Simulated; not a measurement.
H₄NF:
```
H4NF
1.0
    4.34326     0.00000     0.00000
   -2.17163     3.76137     0.00000
    0.00000     0.00000     7.03548
H N F
8 2 2
Cartesian
  2.17163   0.25459   6.50476
  0.86533   2.00798   2.98702
  3.03696   1.75339   6.50476
  0.00000   3.50678   2.98702
  1.30630   1.75339   6.50476
 -0.86533   2.00798   2.98702
  0.00000   2.50758   1.57658
  2.17163   1.25379   5.09432
  0.00000   2.50758   2.63588
  2.17163   1.25379   6.15362
  0.00000   2.50758   7.01963
  2.17163   1.25379   3.50189
```

Cartesian axes are those of the cell as given.

Task: Give the high-frequency dielectric tensor and the Born effective charge tensors of the independent atoms from DFPT, plane-wave PAW LDA.

Result: 
ε∞:
```
1.84  0.00  0.00
0.00  1.84  0.00
0.00  0.00  1.85
```
Z* of atom 1 (H), rows: field, columns: displacement, in e:
```
 0.19   0.00   0.00
 0.00   1.15  -0.33
 0.00  -0.33   0.31
```
Z* of atom 7 (H), rows: field, columns: displacement, in e:
```
0.19  0.00  0.00
0.00  0.19  0.00
0.00  0.00  1.27
```
Z* of atom 9 (N), rows: field, columns: displacement, in e:
```
-0.92   0.00   0.00
 0.00  -0.92   0.00
 0.00   0.00  -0.93
```
Z* of atom 11 (F), rows: field, columns: displacement, in e:
```
-1.28   0.00   0.00
 0.00  -1.28   0.00
 0.00   0.00  -1.27
```

Space group P6_3mc. The first step of the workflow began from a Materials Project structure, measured or hypothetical; the Crystallography Open Database files this formula in space group No. 186, but the cells were not matched. Its standing as an ambient phase is unchecked. Symmetry was held in the LDA relaxation; phonons on a q-mesh show no instability. An ionic, hydrogen-bonded crystal (ammonium fluoride), computed without a dispersion correction.

Potentials: the later of the program's two PAW sets.
